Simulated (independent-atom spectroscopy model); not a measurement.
# C: calculated X-ray and electron spectroscopy data

Density 2.2 g/cm³ (nominal value); formula mass 12.0 g/mol; mass fractions C 100.0 %.

**X-ray optical constants.** Calculated from Henke scattering factors for independent atoms, n = 1 − δ + iβ; rough below about 100 eV and near edges. The attenuation length counts photoabsorption alone, and no critical angle is given where β exceeds 0.3 δ.

| hν (eV) | δ | β | attenuation length (μm) | critical angle (°) |
| --- | --- | --- | --- | --- |
| 69.1 | 6.764e-02 | 1.680e-02 | 0.0850 | 21.1 |
| 91.84 | 3.843e-02 | 6.906e-03 | 0.156 | 15.9 |
| 183.3 | 8.920e-03 | 7.584e-04 | 0.710 | 7.65 |
| 206 | 6.729e-03 | 4.921e-04 | 0.973 | 6.65 |
| 929.7 | 5.582e-04 | 6.335e-05 | 1.68 | 1.91 |
| 4420 | 2.357e-05 | 1.361e-07 | 164 | 0.393 |
| 4510.8 | 2.262e-05 | 1.252e-07 | 175 | 0.385 |
| 5414.7 | 1.566e-05 | 5.901e-08 | 309 | 0.321 |
| 13900 | 2.364e-06 | 1.083e-09 | 6550 | 0.125 |
| 17479.3 | 1.494e-06 | 3.989e-10 | 14100 | 0.0991 |
| 22162.9 | 9.292e-07 | 1.417e-10 | 31400 | 0.0781 |

The total electron density is 0.662 per Å³.

**Photoelectron survey.** Simulated survey. Each area is atoms × Dirac-Hartree-Slater cross section × dipole angular factor (unpolarised light) × TPP-2M mean free path, with flat transmission and tabulated elemental binding energies, so there are no chemical shifts. The TPP-2M gap parameter is set to 0, which shortens the paths if the solid is an insulator. At this photon energy non-dipole terms are ignored and TPP-2M is extrapolated. Listed are full shells bound by more than 14 eV, with kinetic energy above 150 eV and area above 1 % of the strongest (a doublet is listed only if both partners pass the cuts on binding and kinetic energy, and then whole if its stronger partner passes 1 %); Auger lines and the 2s levels of N, O and F are left out, and shallow levels are bands in real solids.

Conditions: photon energy 5414.7 eV, 90° between source and analyser.

```tsv
binding energy (eV)	assignment	relative intensity
18.0	C 2s	5.2
284.2	C 1s	100.0
```
